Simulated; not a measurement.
A run. Input:

Input:
```yaml
crystal:
  lattice:
    - [4.0629567752, 0.0, 0.0]
    - [0.0, 4.0629567752, 0.0]
    - [0.0, 0.0, 4.0629567752]
  atoms:
    - { symbol: La, position: [0.0, 0.0, 0.0] }
    - { symbol: Nb, position: [0.5, 0.5, 0.5] }
    - { symbol: N, position: [0.5, 0.5, 0.0] }
    - { symbol: N, position: [0.5, 0.0, 0.5] }
    - { symbol: N, position: [0.0, 0.5, 0.5] }
kpoints:
  mp_grid: { grid: [21, 21, 21] }
hamiltonian:
  xc: pbesol
  pseudopotentials: { paw: { folder: ./paw }, kind: paw }
scf:
  occupations: { method: fermi_dirac, width: 0.1 }
elastic: { mode: relaxed_ion, stencil: two_point, amplitude: 0.005, f_tol: 0.0005 }
```

Output (shortened):

```
Pseudopotential: La, paw, valence charge 11
Pseudopotential: Nb, paw, valence charge 13
Pseudopotential: N, paw, valence charge 5
Functional definition: PBEsol
Crystal: 5 atoms, lattice volume = 67.070 Å³
Basis set: ecut = 420 eV, 1357 PW (Γ), exchange–correlation on 60×60×60 points (8 copies of the dense FFT grid, shifted against one another)
Bands: 25, of which v1, the nominal top of the filled ones, is band 20 counted from 1 (19 counted from 0)
Symmetry: 48 space group operations
Space group: Pm-3m (ITA 221), of the structure as read, at distance tolerance 4.1e-5 Å
k-points: 286 of 9261
SCF 1 converged in 13 iterations: F = -11797.559111 eV  dr2 = 4.16e-15
Crystal: 5 atoms, lattice volume = 66.734 Å³
Basis set: ecut = 420 eV, 1341 PW (Γ), exchange–correlation on 60×60×60 points (8 copies of the dense FFT grid, shifted against one another)
Symmetry: 16 space group operations
k-points: 726 of 9261
SCF 2 converged in 10 iterations: F = -11797.556930 eV  dr2 = 1.74e-14
Crystal: 5 atoms, lattice volume = 67.405 Å³
SCF 3 converged in 8 iterations: F = -11797.556968 eV  dr2 = 3.41e-14
Crystal: 5 atoms, lattice volume = 67.069 Å³
Basis set: ecut = 420 eV, 1349 PW (Γ), exchange–correlation on 60×60×60 points (8 copies of the dense FFT grid, shifted against one another)
Symmetry: 8 space group operations
k-points: 1331 of 9261
SCF 4 converged in 9 iterations: F = -11797.558743 eV  dr2 = 4.29e-14
Crystal: 5 atoms, lattice volume = 67.069 Å³
SCF 5 converged in 8 iterations: F = -11797.558743 eV  dr2 = 1.28e-14
SCF converged after 13 iterations
Free energy (F): -11797.559111 eV
Harris-Foulkes:  -11797.559111 eV  (|F-HF|=1.82e-12)
Internal energy: -11797.469718 eV  (E = F + TS)
E sigma→0 (E₀):  -11797.514415 eV
Entropy (-TS):   -0.089393 eV (-17.879 meV/atom)
Fermi energy:    12.848085 eV
--- Per-component energies (eV) ---
  E_band       = -63.619397
  E_kinetic    = 939.640629
  E_local      = -1562.091496  (includes V_loc(G=0)·N_el)
  E_nonlocal   = 287.631585
  E_hartree    = 546.620841
  E_xc         = -483.346591
  E_vxc        = -569.816332  (∫ρ·V_xc dr)
  E_paw        = -8722.978162  (= ΣΔE_a)
  E_vpaw       = -252.227842  (= ΣTr[D̂ρ^β])
  E_aug_tail   = 0.002378  (compensation charges beyond the density's cutoff)
  E_ewald      = -2803.390943
  E_core_change = 0.442042  (= ΣΔE_core)
  E_smearing   = -0.089393  (= −TS)
  E_closure    = 0.000000  (closes the sum)
  Σ components = -11797.559111   (vs F -11797.559111, Δ=0.00e0)
--- Forces (eV/Å), atoms counted from 1 ---
  atom   1  La     0.00000000     0.00000000     0.00000000
  atom   2  Nb     0.00000000     0.00000000     0.00000000
  atom   3  N      0.00000000     0.00000000     0.00000000
  atom   4  N      0.00000000     0.00000000     0.00000000
  atom   5  N      0.00000000     0.00000000     0.00000000
  max |Σ_I F_I| component: 0.0 eV/Å
--- Stress (GPa, compression-positive) ---
       -0.007892       0.000000       0.000000
        0.000000      -0.007892       0.000000
        0.000000       0.000000      -0.007892
  P = ⅓ Tr σ = -0.0079 GPa (-0.079 kbar)
--- Band table (eV; the first three rows and the last of 286) ---
  k-point 0: bands = ["-41.4486", "-18.6985", "-17.6962", "-17.6962", "-17.6962", "-2.2816", "-2.2816", "-2.2816", "-1.1724", "-0.1443", "-0.1443", "10.7687", "10.7687", "10.7687", "11.7355", "11.7355", "11.7355", "13.3961", "13.3961", "13.3961", "13.4102", …
  k-point 1: bands = ["-41.4486", "-18.6984", "-17.6972", "-17.6961", "-17.6961", "-2.3342", "-2.2805", "-2.2805", "-1.1177", "-0.1423", "-0.1191", "10.7246", "10.7545", "10.7545", "11.6546", "11.6546", "11.6890", "13.2767", "13.2800", "13.2800", "13.4160", …
  k-point 2: bands = ["-41.4485", "-18.6983", "-17.7000", "-17.6957", "-17.6957", "-2.4665", "-2.2772", "-2.2772", "-0.9773", "-0.1367", "-0.0468", "10.5929", "10.7120", "10.7120", "11.4562", "11.4562", "11.5613", "12.9624", "13.2128", "13.2128", "13.4331", …
  k-point 285: bands = ["-41.4444", "-18.6073", "-17.7637", "-17.7637", "-17.7637", "-2.6725", "-2.6692", "-2.6692", "0.8484", "0.8484", "0.8485", "8.2110", "8.2110", "8.4637", "8.8754", "8.8960", "8.8960", "13.3260", "13.3260", "13.3427", "15.9568", …
--- Elastic constants: 2 strain directions × 2 members + reference (group order 48) ---
  dense FFT box of the reference and of every strained cell: 30×30×30
  strains applied: 11, 23; error gains: componentwise 1.00 (the most a stress slope's error grows in a printed constant), spectral 1.73 (1 for all six strains …
  C = ∂σ_k/∂η_j (tension-positive GPa; Voigt order 11 22 33 23 13 12):
       414.556    106.271    106.271      0.000      0.000      0.000
       106.271    414.556    106.271      0.000      0.000      0.000
       106.271    106.271    414.556      0.000      0.000      0.000
         0.000      0.000      0.000     72.464      0.000      0.000
         0.000      0.000      0.000      0.000     72.464      0.000
         0.000      0.000      0.000      0.000      0.000     72.464
  reference stress σ⁰ (GPa):      0.008      0.008      0.008      0.000      0.000      0.000
  moduli (Voigt/Reuss/Hill, GPa): K = 209.03/209.03/209.03   G = 105.14/91.95/98.54   E = 255.49   ν = 0.296
  mechanically stable: yes (min eigenvalue of sym C = 72.46 GPa)
  strain η (Voigt 11):  stress-route row diagonal C_11 = 414.56 GPa, energy-path curvature d²(F+E_count+ΔE)/dδ²/Ω₀ = 414.51 GPa
         δ    σ_11 (GPa)             F (eV)   n_scf  n_hpsi   n_pw
    -5.000e-3      -2.1139      -11797.5569303      10  430100   1341   relax 0 steps, max|allowed force component| 0.0 eV/Å
     5.000e-3       2.0317      -11797.5569678       8  377980   1357   relax 0 steps, max|allowed force component| 0.0 eV/Å
  strain η (Voigt 23):  stress-route row diagonal C_44 = 72.46 GPa, energy-path curvature d²(F+E_count+ΔE)/dδ²/Ω₀ = 72.44 GPa
         δ    σ_23 (GPa)             F (eV)   n_scf  n_hpsi   n_pw
    -5.000e-3      -0.3623      -11797.5587428       9  748001   1349   relax 0 steps, max|allowed force component| 0.0 eV/Å
     5.000e-3       0.3623      -11797.5587428       8  668355   1349   relax 0 steps, max|allowed force component| 0.0 eV/Å
```

Cost: roughly 7 core-minutes on shared cores.

The start of the workflow was typed in or built on a structure type; neither database checked (COD, Materials Project) lists it. Whether it is the stable phase at ambient conditions was not checked. The PBEsol relaxation kept the symmetry of its start. At this level the phase is dynamically unstable (imaginary phonons). No spin polarisation was allowed. As this level gives no gap, shear constants depend on the k-mesh and smearing (Fermi–Dirac, 0.1 eV here). Scalar-relativistic: spin–orbit coupling is off unless named, which matters more the heavier the elements.

Potentials: the earlier of the program's two PAW sets. The files were generated under PBE; for other functionals the program regenerates the frozen cores, and for LDA and PBEsol the local potential too.

The program is a plane-wave DFT code.
